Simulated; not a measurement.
Rb₂NaScF₆:
```
CELL_PARAMETERS angstrom
      0.00000     4.28529     4.28529
      4.28529     0.00000     4.28529
      4.28529     4.28529     0.00000
ATOMIC_POSITIONS crystal
  Rb 0.75000 0.75000 0.75000
  Rb 0.25000 0.25000 0.25000
  Na 0.50000 0.50000 0.50000
  Sc 0.00000 0.00000 0.00000
  F  0.76470 0.23530 0.23530
  F  0.23530 0.76470 0.76470
  F  0.23530 0.76470 0.23530
  F  0.76470 0.23530 0.76470
  F  0.23530 0.23530 0.76470
  F  0.76470 0.76470 0.23530
```

Relaxed with r²SCAN.

Question: Give charges and volumes of the independent atoms from Bader basins, r²SCAN in a plane-wave PAW code.

Answer: 

| atom | Bader charge (e) | Bader volume (Å³) |
|---|---|---|
| Rb1 | +0.91 | 24.2 |
| Na3 | +0.90 | 7.8 |
| Sc4 | +2.22 | 8.0 |
| F5 | -0.82 | 15.5 |

Space group Fm-3m. The workflow started from a Materials Project entry (that database holds measured and hypothetical structures alike); the Crystallography Open Database copy checked does not list it. Whether it is the stable phase at ambient conditions was not checked. The cell was relaxed with r²SCAN under the symmetry of its start; whether a distortion lowers the energy is not shown. No spin polarisation was allowed.

Potentials: the later of the program's two PAW sets.
